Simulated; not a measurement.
SiO$_{2}$ in space group P4_32_12 (No. 96; Si on 4a, O on 8b), PBEsol (plane waves, PAW). The conduction-band minimum lies at Γ, with 1 equivalent valley. Second derivatives d²E/dk² of the lowest band at one valley (eV·Å²), along Cartesian directions:

| direction | d²E/dk² |
|---|---|
| [100] | 14.13 |
| [010] | 14.13 |
| [001] | 14.18 |
| [110] | 14.13 |
| [101] | 14.15 |
| [011] | 14.15 |

Q: Find the principal effective masses, the density-of-states mass and the conductivity mass.

A: Off-diagonal terms follow from H_xy = H[110] − (H_xx + H_yy)/2, and m*/mₑ = 7.620 eV·Å² over each eigenvalue: 0.54, 0.54, 0.54. One valley's DOS mass (m₁m₂m₃)^(1/3) = 0.54, conductivity mass 3/(Σ 1/mᵢ) = 0.54 mₑ.

Q: What effective density of states Nc follows at 300 K for parabolic valleys?

A: Nc = 2.509e19 × 1 × (0.54)^(3/2) ≈ 1.0e19 cm⁻³.

The workflow started from a Materials Project entry (that database holds measured and hypothetical structures alike); the Crystallography Open Database files this formula in space group No. 96, but the cells were not matched. It is not the phase usual at ambient conditions (space group No. 92, 152, 154). The PBEsol relaxation kept the symmetry of its start; its stability against distortions is not shown here.

Potentials: the earlier of the program's two PAW sets. The files were generated under PBE; for other functionals the program regenerates the frozen cores, and for LDA and PBEsol the local potential too.

Edges and masses are those of Kohn–Sham bands, whose gap is no quasiparticle gap.
